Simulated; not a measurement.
The relaxed structure here is a generated cell of Sr: the first start was made by placing the elements on the sites of a structure type, and the end was not matched to a known phase here, so it may be hypothetical. Known forms of Sr include space group No. 225.

The end point of a relaxation of Sr. Space group Fmmm (No. 69). Method: r2SCAN (plane waves to 500 eV, PAW, scalar-relativistic).

```cif
data_Sr8
_chemical_formula_sum 'Sr8'
_space_group_name_H-M_alt 'Fmmm'
_space_group_IT_number 69
_space_group_name_Hall '-F 2 2'
_cell_length_a 4.36732
_cell_length_b 7.02075
_cell_length_c 14.87906
_cell_angle_alpha 90.000
_cell_angle_beta 90.000
_cell_angle_gamma 90.000
loop_
_atom_site_label
_atom_site_type_symbol
_atom_site_symmetry_multiplicity
_atom_site_Wyckoff_symbol
_atom_site_fract_x
_atom_site_fract_y
_atom_site_fract_z
_atom_site_occupancy
Sr1 Sr 8 i 0.00000 0.00000 0.13172 1
```
(The calculation used a cell of 2 atoms; values per cell refer to that cell.)

```json
{
  "volume_per_atom": "57.03 Å³",
  "density": "2.55 g/cm³",
  "band_gap": "no gap (metallic)",
  "Density of states at the Fermi level": "about 1.5 states/eV/atom (0.05 eV Fermi–Dirac broadening, 13×13×13 k-mesh)",
  "shortest_distances": "Sr–Sr 3.92 Å",
  "k-mesh": "13×13×13"
}
```

Band energies at high-symmetry points (eV from the Fermi level; labels of this space group; no spin-orbit coupling), from −5 eV up to 1.6 eV:

```tsv
point	energies
Γ	-3.67 -1.12 -0.24
Y	-0.91 -0.21 0.10 0.44
T	-0.22 -0.16 -0.14 0.04
Z	-2.93 -2.68 0.79
Σ0	0.08 0.10 0.29 0.44 0.79
U0	0.08 0.10 0.29 0.44 0.79
C0	0.08 0.14 0.15 0.50 0.74
A0	0.08 0.14 0.15 0.50 0.74
```

The calculation was run without spin polarisation.

The run could not lose the symmetry of its start, so the end can be a saddle point.
